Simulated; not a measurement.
# Energy ranking of HfSiF structures

Method: DFT PBE, scalar-relativistic, plane waves, PAW. All cells share a 420 eV cutoff and Γ-centred k meshes spaced at most about 0.3 Å⁻¹ (about 0.25 or finer for metals, 2π included). No spin polarisation.

Formation energies are uncorrected and refer to the elements' standard structures at the same level (F₂ as a molecule).

These are static total energies at zero pressure. The comparison covers the computed candidates alone. Weakly bound directions are ill-defined at this level, which has no dispersion term (P3m1), and this can change margins and order among such cells. Spin–orbit coupling, which can matter for Hf, is left out. In P4/mmm, P3m1, P-6m2 at 15.3 Å³/atom, P-6m2 at 17.6 Å³/atom an odd number of electrons in the primitive cell allows no gap without spin; a larger cell or a magnetic state could open one. A magnetic state wasn't ruled out in cells without spin, among them P4/mmm, P3m1, P-6m2 at 15.3 Å³/atom, P-6m2 at 17.6 Å³/atom.

Invented guesses were relaxed alike, and ends that match in structure were merged. ΔE counts from the first row. Coordination counts F atoms around Hf and Si (those within 1.25 times the shortest such distance or 1.15 times the sum of covalent radii; a plus sign parts nearer from farther groups; the shortest distance is added where it is long for a bond). The ends were matched against large subsets of the Crystallography Open Database and the Materials Project, so a missing match doesn't prove that a structure is unreported.

| # | reached from | type and space group | atoms | Å³/atom | coordination | ΔE (meV/atom) | gap on mesh (eV) | in databases |
| --- | --- | --- | --- | --- | --- | --- | --- | --- |
| 1 | LuIO type (P4/nmm) | P4/nmm (No. 129) | 6 | 14.3 | Hf 4, Si 4 from 3.5 Å | 0 | 0.00 | no match |
| 2 | KCN type (Cm), changed on relaxing | P4/mmm (No. 123) | 3 | 20.1 | Hf 2, Si 8 from 3.4 Å | 282 | 0.00 | no match |
| 3 | random cell | P3m1 (No. 156) | 3 | 21.0 | Hf 3, Si 6+6 from 4.5 Å | 706 | 0.00 | no match |
| 4 | GdSbPd type (P6_3mc) | P6_3mc (No. 186) | 6 | 16.3 | Hf 3, Si 4 from 2.5 Å | 767 | 0.00 | no match |
| 5 | TmPPt type (P-6m2) | P-6m2 (No. 187) | 3 | 15.3 | Hf 6 from 2.9 Å, Si 3 from 2.6 Å | 853 | 0.00 | no match |
| 6 | CaBeGe type (P-6m2) | P-6m2 (No. 187) | 3 | 17.6 | Hf 6 from 3.0 Å, Si 6 from 3.0 Å | 1312 | 0.00 | no match |

The lowest: Space group P4/nmm (No. 129), tetragonal, a = 3.394 Å, c = 7.442 Å. Around Hf lie 4 F at 2.36 Å and 5 Si at 2.74–2.80 Å; around Si lie 4 Si at 2.73 Å and 5 Hf at 2.74–2.80 Å; F is surrounded by 4 Hf at 2.36 Å and 4 F at 2.40 Å. Its energy over the elements is −1.59 eV/atom. Whether it is stable depends on the other phases of the system, which aren't compared here. An observed structure of this formula, if there is one, may be missing.

```cif
data_structure
_symmetry_space_group_name_H-M 'P4/nmm:1'
_symmetry_Int_Tables_number 129
_cell_length_a 3.3938
_cell_length_b 3.3938
_cell_length_c 7.4423
_cell_angle_alpha 90.000
_cell_angle_beta 90.000
_cell_angle_gamma 90.000
_cell_volume 85.72
loop_
_atom_site_label
_atom_site_type_symbol
_atom_site_symmetry_multiplicity
_atom_site_Wyckoff_symbol
_atom_site_fract_x
_atom_site_fract_y
_atom_site_fract_z
_atom_site_occupancy
Hf1 Hf 2 c 0.00000 0.50000 0.28021 1
Si1 Si 2 c 0.50000 0.00000 0.08765 1
F1 F 2 b 0.00000 0.00000 0.50000 1
```

The second: Space group P4/mmm (No. 123), tetragonal, a = 3.808 Å, c = 4.157 Å. Around Hf lie 2 F at 2.08 Å and 4 Si at 2.69 Å; around Si lie 4 Hf at 2.69 Å; F has 2 Hf at 2.08 Å. The shortest distance is 2.36 Å (Hf–F) in the first and 2.08 Å (Hf–F) in the second. Shaken at random and relaxed again, row 2 came back. Cells without such a test can be saddle points.

```cif
data_structure
_symmetry_space_group_name_H-M 'P4/mmm'
_symmetry_Int_Tables_number 123
_cell_length_a 3.8084
_cell_length_b 3.8084
_cell_length_c 4.1574
_cell_angle_alpha 90.000
_cell_angle_beta 90.000
_cell_angle_gamma 90.000
_cell_volume 60.30
loop_
_atom_site_label
_atom_site_type_symbol
_atom_site_symmetry_multiplicity
_atom_site_Wyckoff_symbol
_atom_site_fract_x
_atom_site_fract_y
_atom_site_fract_z
_atom_site_occupancy
Hf1 Hf 1 a 0.00000 0.00000 0.00000 1
Si1 Si 1 c 0.50000 0.50000 0.00000 1
F1 F 1 b 0.00000 0.00000 0.50000 1
```

Some candidate types were left out of the draw beforehand, so a known form may be missing.
